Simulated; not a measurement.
Given:

MgTe (NiAs type, P6_3/mmc), a = 4.1790 Å, b = 4.1790 Å, c = 6.8145 Å, α = 90.00°, β = 90.00°, γ = 120.00°.

This is the PBEsol-relaxed structure.

Question: All from PBEsol in a plane-wave PAW code, unless another level is named. Predict the Bader charges.

Answer: Mg +1.58, Te -1.58 e.

Question: Predict the Born charges (a third of the trace).

Answer: Mg +2.58, Te -2.58 e.

Question: Predict the electronic dielectric constant ε∞ (DFPT).

Answer: 9.00 (xx = yy), 9.19 (zz).

The first step of the workflow began from a Materials Project structure, measured or hypothetical; the Crystallography Open Database copy checked does not list it. COD files the formula under space group No. 186. Its standing as an ambient phase is unchecked. The PBEsol relaxation kept the symmetry of its start; whether a distortion lowers the energy is not shown. Scalar-relativistic: spin–orbit coupling is off unless named, which matters more the heavier the elements.

Potentials: the later of the program's two PAW sets.
